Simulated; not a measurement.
### Question
Y₂C in space group R-3m (No. 166; C on 3a, Y on 6c) is relaxed with r²SCAN in a plane-wave PAW code. What lattice parameters of the conventional cell result?

### Answer
a = 3.617 Å, c = 18.400 Å.

### Question
Give the free coordinates with the occupied sites.

### Answer
In one choice of origin and axes:

| atom | site | symmetry | x | y | z |
|---|---|---|---|---|---|
| C | 3a | -3m | 0.0000 | 0.0000 | 0.0000 |
| Y | 6c | 3m | 0.0000 | 0.0000 | 0.2601 |

### Question
Is it a metal or does it have a gap at this level?

### Answer
No gap at this level.

The workflow started from an entry of the Crystallography Open Database (COD). Whether it is the stable phase at ambient conditions was not checked. The cell was relaxed with r²SCAN under the symmetry of its start; its stability against distortions is not shown here. No spin polarisation was allowed. Scalar-relativistic: spin–orbit coupling is off unless named, which matters more the heavier the elements.

Potentials: the later of the program's two PAW sets.
